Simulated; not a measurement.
Given:

FeGe:
```xyz
8
Lattice="4.7203 0.0000 0.0000 0.0000 4.7203 0.0000 0.0000 0.0000 4.7203" Properties=species:S:1:pos:R:3 pbc="T T T"
Ge     3.9873     3.9873     3.9873
Ge     3.0932     0.7330     1.6272
Ge     1.6272     3.0932     0.7330
Ge     0.7330     1.6272     3.0932
Fe     0.6347     0.6347     0.6347
Fe     1.7254     4.0856     2.9949
Fe     2.9949     1.7254     4.0856
Fe     4.0856     2.9949     1.7254
```
The run is spin-polarised.

This is the r²SCAN-relaxed structure.

**Question.** All from r²SCAN (plane waves, PAW), unless another level is named. Predict the magnetic order.

**Answer.** ferromagnetic.

**Question.** Give the Bader charges.

**Answer.** Ge -0.22, Fe +0.22 e.

Space group P2_13. The r²SCAN relaxation kept the symmetry of its start. Spin order of the final state: ferromagnetic, chosen from 5 collinear starts compared on coarse meshes (ties went to the first, and starts can fall back to one state), not a proven ground state. Other orbital occupations within this spin state were not tried. For itinerant 3d metals, meta-GGAs of the SCAN family and hybrids are commonly reported to give too large moments.

Potentials: the later of the program's two PAW sets.
